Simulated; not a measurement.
## Relaxing Ta6SbC8

Method: DFT PBEsol, scalar-relativistic, plane waves, PAW. Settings: 420 eV cutoff, 5×5×5 k-mesh, Gaussian smearing of 0.10 eV, no spin polarisation.

What was changed: Sb after trading places with the vacancy, charge +0, atoms relaxed.

A cell with an odd number of electrons and no spin polarisation is a metal by construction and may be lower with spin. Spin-orbit coupling is left out, which matters for the bands and energies of heavy elements.


Spin polarisation was left out.

Command:

```bash
dft run input.yaml --threads 4 --pin off --max-ram 10240MiB --backend cpu --events-out ev --progress --plain --runs-dir out
```

Input:

```yaml
crystal:
  lattice:
    - [0.0, 4.4398331218, -4.4398331218]
    - [-4.4398331218, 0.0, -4.4398331218]
    - [-4.4398331218, 4.4398331218, 0.0]
  atoms:
    - { symbol: Sb, position: [-0.5, 0.5, 0.0] }
    - { symbol: Ta, position: [0.0, 0.0, 0.0] }
    - { symbol: Ta, position: [0.5, 0.0, 0.0] }
    - { symbol: Ta, position: [0.0, 0.5, 0.5] }
    - { symbol: Ta, position: [0.5, 0.5, 0.5] }
    - { symbol: Ta, position: [0.0, 0.0, 0.5] }
    - { symbol: Ta, position: [0.5, 0.0, 0.5] }
    - { symbol: C, position: [0.75, 0.75, 0.25] }
    - { symbol: C, position: [0.25, 0.75, 0.25] }
    - { symbol: C, position: [0.75, 0.25, 0.25] }
    - { symbol: C, position: [0.25, 0.25, 0.25] }
    - { symbol: C, position: [0.75, 0.75, 0.75] }
    - { symbol: C, position: [0.25, 0.75, 0.75] }
    - { symbol: C, position: [0.75, 0.25, 0.75] }
    - { symbol: C, position: [0.25, 0.25, 0.75] }
basis:
  ecutwfc: 420
  xc_grid: 2
kpoints:
  mp_grid: { grid: [5, 5, 5], shift: [0.0, 0.0, 0.0] }
hamiltonian:
  xc: pbesol
scf:
  occupations: { method: gaussian, width: 0.1 }
output:
  forces: true
  stress: false
  eigenvalues: true
  write_density: true
  write_potential: true
  elf: true
  volumetric_format: npy
relax:
  adjacent_minimum: "off"
  f_tol: 0.02
  max_steps: 60
```

F is the free energy.

Steps:

| step | F − F(1) (eV) | largest force component (eV/Å) |
| --- | --- | --- |
| 1 | 0.0000 | 0.920 |
| 2 | -0.1645 | 0.359 |
| 3 | -0.1835 | 0.033 |
| 4 | -0.1836 | 0.006 |

Relaxed structure:

```yaml
crystal:
  lattice:
    - [0.00000, 4.43983, -4.43983]
    - [-4.43983, 0.00000, -4.43983]
    - [-4.43983, 4.43983, 0.00000]
  atoms:
    - { symbol: Sb, position: [0.50000, 0.50000, 0.00000] }
    - { symbol: Ta, position: [0.00000, 0.00000, 0.00000] }
    - { symbol: Ta, position: [0.50000, 0.00000, 0.00000] }
    - { symbol: Ta, position: [0.00000, 0.50000, 0.50000] }
    - { symbol: Ta, position: [0.50000, 0.50000, 0.50000] }
    - { symbol: Ta, position: [0.00000, 0.00000, 0.50000] }
    - { symbol: Ta, position: [0.50000, 0.00000, 0.50000] }
    - { symbol: C, position: [0.74927, 0.75073, 0.25073] }
    - { symbol: C, position: [0.24545, 0.75455, 0.25455] }
    - { symbol: C, position: [0.74621, 0.23979, 0.26021] }
    - { symbol: C, position: [0.25379, 0.23979, 0.26021] }
    - { symbol: C, position: [0.74621, 0.76021, 0.73979] }
    - { symbol: C, position: [0.25379, 0.76021, 0.73979] }
    - { symbol: C, position: [0.75455, 0.24545, 0.74545] }
    - { symbol: C, position: [0.25073, 0.24927, 0.74927] }
```

The structure is orthorhombic, space group Immm (No. 71). The conventional cell has a = 6.279 Å, b = 6.279 Å, c = 8.880 Å, α = 90.00°, β = 90.00°, γ = 90.00°. Around Sb (site symmetry mmm) lie 6 C at 2.25 to 2.26 Å. Ta (site symmetry -1) has 6 C at 2.22 Å as nearest neighbours. Ta (site symmetry mmm) is surrounded by 6 C at 2.18 to 2.19 Å. Around Ta (site symmetry mmm) lie 6 C at 2.16 to 2.21 Å. Around C (site symmetry mm2) lie 5 Ta at 2.21 to 2.22 Å. Around C (site symmetry mm2) lie 5 Ta at 2.18 to 2.22 Å and 1 Sb at 2.26 Å. Around C (site symmetry m) lie 4 Ta at 2.16 to 2.22 Å and 1 Sb at 2.25 Å.

The run converged. Time: 54 s on 4 threads of Intel(R) Xeon(R) Processor @ 2.50GHz (Skylake/Cascade Lake), on a shared host, peak memory 0.88 GiB.